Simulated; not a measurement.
## Tunnel barriers from complex bands

Candidates compared on computed values. For a tunnel junction or a leaky gate film, the slowest evanescent state at the electrodes' Fermi level sets the resistance.

The reference row is sapphire. The Fermi level is put at mid-gap. Of the planes computed for each crystal, the one with the slowest decay is listed. Wanted: the thickness for 4 decades of attenuation, and how many decades a 1.0 nm film gains over the reference.

### Data

Computed with a plane-wave PAW program, with an older set of its potentials. plane, in the cell as filed, gap, decay constant k, slowest state: r²SCAN, complex band structure, on cells taken as filed or relaxed beforehand.

The figures follow from the printed values by these rules: decades per nm = 2k × 10 Å/ln 10 = 8.686 k; thickness = 4/(decades per nm); extra decades of a 1.0 nm film = 1.0 × (row − reference).

```
crystal                        plane, in the cell as filed  gap on the mesh (eV)  k at mid-gap (1/Å)  planes computed  slowest state  decades per nm  thickness (nm)  decades beyond the reference
-----------------------------  ---------------------------  --------------------  ------------------  ---------------  -------------  --------------  --------------  ----------------------------
Sr2ZnMoO6 (Fm-3m, cF40)                              (110)                  2.32               0.281                3          off Γ           2.441            1.64                          −1.0
K2Ni3S4 (Fddd, oF72)                                 (001)                  1.03               0.320                1           at Γ           2.780            1.44                          −0.6
Li2ZnCl4 (spinel)                                    (111)                  4.96               0.348                2           at Γ           3.023            1.32                          −0.4
sapphire (α-Al2O3), reference                        (100)                  6.76               0.394                1           at Γ           3.422            1.17                           0.0
Na2MoO4 (spinel)                                     (110)                  4.88               0.514                3           at Γ           4.465            0.90                           1.0
```

Whether these are the forms stable at ambient conditions was not checked: Sr2ZnMoO6 (Fm-3m, cF40); K2Ni3S4 (Fddd, oF72); Li2ZnCl4 (spinel); Na2MoO4 (spinel). Run without spin polarisation: K2Ni3S4 (Fddd, oF72). Cells under pressure at the level used (negative: too large): Sr2ZnMoO6 (Fm-3m, cF40) −7 GPa, sapphire −7 GPa. Spin–orbit coupling is left out unless named; no shift is given for Sr2ZnMoO6 (Fm-3m, cF40), Na2MoO4 (spinel).

### Worked example

Arithmetic for Na2MoO4 (spinel):

1. decades per nm: 8.686 × 0.514 = 4.465
2. thickness: 4/4.465 = 0.90 nm
3. decades beyond the reference: 1.0 × (4.465 − 3.422) = 1.0

### Result

By decades per nm (highest first): Na2MoO4 (spinel) (4.465 ± 0.27), sapphire (3.422 ± 0.21), Li2ZnCl4 (spinel) (3.023 ± 0.18) ≈ K2Ni3S4 (Fddd, oF72) (2.780 ± 0.17), Sr2ZnMoO6 (Fm-3m, cF40) (2.441 ± 0.15). The ± follows from allowances picked for this note (decay constant k 6 %), carried to first order and added in quadrature; ≈ joins neighbours closer than their two ± added in quadrature. At the edge of that rule, so that a last digit could turn the call: Li2ZnCl4 (spinel) and K2Ni3S4 (Fddd, oF72). 1 of the 4 others clearly beat the reference on this figure.

### Caveats

The gaps are the functional's own, as a rule smaller than measured ones, and k shrinks with them; planes not computed could decay more slowly; interface matching and symmetry filtering by the electrodes are not included. Where several phases of a formula are at hand, those over 0.1 eV/atom above the lowest were not drawn (by r²SCAN where it compared them, else by the largest value; a layered or molecular lowest phase counts only with a dispersion term); other phases could lie lower still. Crystals of Pb, Bi, Tl or Hg, those whose gap spin–orbit coupling moves by over 0.3 eV, and those of Te, I or Sb with no such test at hand were not drawn. Values belong to the structures named, which need not be the stable ones; other polymorphs differ. The rows are a sample and no shortlist: familiar crystals first, some related and some not, whatever their agreement with measurement; tables with many equal figures were not kept. Limits of the draw: gap over 1 eV, no layered crystals, primitive or conventional cells alone; no unfamiliar magnets, and cubic perovskites only if shown or known to be stable. As a rule kept out of such tables: 4f compounds, open-shell compounds run without a Hubbard term, cells found unstable in the tests at hand, cells close to a higher symmetry, and runs set to a pressure or over 12 % in volume from the crystal's fullest run.
